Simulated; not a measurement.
CaSe:
```yaml
crystal:
  lattice:
    - [0.00000, 2.93419, 2.93419]
    - [2.93419, 0.00000, 2.93419]
    - [2.93419, 2.93419, 0.00000]
  atoms:
    - { symbol: Ca, position: [0.00000, 0.00000, 0.00000] }
    - { symbol: Se, position: [0.50000, 0.50000, 0.50000] }
```

Relaxed with PBEsol.

Decompose the optical modes at the zone centre into irreducible representations, and say which are infrared and Raman allowed.

Point group m-3m: Γ_opt = T1u. Infrared: T1u. Raman: none.

Assign frequencies (DFPT, PBEsol in a plane-wave PAW code; without the LO–TO term).

T1u 182 cm⁻¹.

Space group Fm-3m (rock salt). The PBEsol relaxation kept the symmetry of its start; of distortions, only those at the zone centre were tested.

Potentials: the later of the program's two PAW sets.
